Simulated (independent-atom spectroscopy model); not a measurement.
## X-ray reflectivity of Ag / MgF₂ / Au / Si

Calculated: specular X-ray reflectivity by Parratt recursion with Névot-Croce roughness and Henke factors; no beam divergence or background; θ is the grazing angle of incidence, not 2θ. Photon energy 17479.3 eV; layers from the top.

```
layer  density (g/cm³)  thickness (nm)  roughness of its top (nm)
   Ag            10.02            26.1                       0.41
 MgF₂             3.04            25.2                       0.48
   Au            18.46            1.84                        0.1
   Si             2.33       substrate                       0.19
```

| θ (°) | log₁₀ R |
| --- | --- |
| 0.06 | -0.01 |
| 0.07 | -0.01 |
| 0.08 | -0.01 |
| 0.09 | -0.01 |
| 0.1 | -0.01 |
| 0.11 | -0.01 |
| 0.12 | -0.02 |
| 0.13 | -0.02 |
| 0.14 | -0.02 |
| 0.15 | -0.03 |
| 0.16 | -0.03 |
| 0.17 | -0.04 |
| 0.18 | -0.05 |
| 0.19 | -0.08 |
| 0.2 | -0.26 |
| 0.21 | -0.73 |
| 0.22 | -1.23 |
| 0.23 | -0.54 |
| 0.24 | -0.67 |
| 0.25 | -1.67 |
| 0.26 | -0.77 |
| 0.27 | -0.94 |
| 0.28 | -3.01 |
| 0.29 | -1.08 |
| 0.3 | -1.15 |
| 0.31 | -1.70 |
| 0.32 | -1.08 |
| 0.33 | -1.02 |
| 0.34 | -1.64 |
| 0.35 | -1.96 |
| 0.36 | -1.37 |
| 0.37 | -1.62 |
| 0.38 | -1.80 |
| 0.39 | -1.30 |
| 0.4 | -1.29 |
| 0.41 | -1.84 |
| 0.42 | -2.09 |
| 0.43 | -1.64 |
| 0.44 | -1.82 |
| 0.45 | -2.09 |
| 0.46 | -1.60 |
| 0.47 | -1.51 |
| 0.48 | -1.88 |
| 0.49 | -2.33 |
| 0.5 | -1.92 |
| 0.51 | -1.95 |
| 0.52 | -2.33 |
| 0.53 | -1.98 |
| 0.54 | -1.75 |
| 0.55 | -1.92 |

The reflectivity stays below one half from 0.21° on. Away from its ends the grid shows 10 minima deeper than 0.02 in log₁₀ R, and log₁₀ R is -1.9 at 0.55°. Above the critical angle this step would barely resolve the fastest fringes.
